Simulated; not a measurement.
Relaxed candidate structures of W:

A. P6/mmm (No. 191), hP3; a = 4.672 Å, b = 4.672 Å, c = 2.587 Å, α = 90.00°, β = 90.00°, γ = 120.00°; W 1a (0.000, 0.000, 0.000); W 2d (0.333, 0.667, 0.500)

B. P6₃/mmc (No. 194), hP2, hcp (Mg type); a = b = 2.7563 Å, c = 4.9586 Å, α = β = 90.00°, γ = 120.00°; W 2c (0.333, 0.667, 0.250)

C. Im-3m (No. 229), cI2, bcc (W type); a = 3.1698 Å, b = 3.1698 Å, c = 3.1698 Å, α = 90.00°, β = 90.00°, γ = 90.00°; W 2a (0.000, 0.000, 0.000)

D. Pm-3n (No. 223), cP8; a = b = c = 5.055 Å, α = β = γ = 90.00°; W 6d (0.000, 0.250, 0.500); W 2a (0.000, 0.000, 0.000)

E. I-43m (No. 217), cI8; a = b = c = 5.178 Å, α = β = γ = 90.00°; W 8c (0.208, 0.208, 0.208)

Rank these by energy per atom (lowest first), as r2SCAN (plane waves to 500 eV, PAW, scalar-relativistic) gives it.

C (reference, the lowest of the structures calculated here), D (+0.11 eV/atom), B (+0.57 eV/atom), A (+0.61 eV/atom), E (+1.07 eV/atom)

Probably no minimum, since a slightly shaken restart fell lower: P6/mmm, hP3 (by 0.61 eV/atom, to Im-3m). Each run could gain symmetry but not lose that of its start, so entries can be saddle points. From databases, or of a type measured for this composition: Im-3m, cI2, bcc (W type). Pm-3n, cP8 is the A15 structure of β-tungsten, a known metastable phase. The others are generated cells (placed on structure types or drawn at random) that were not matched to a known phase here. Static energies at zero pressure. No spin polarisation in the result.
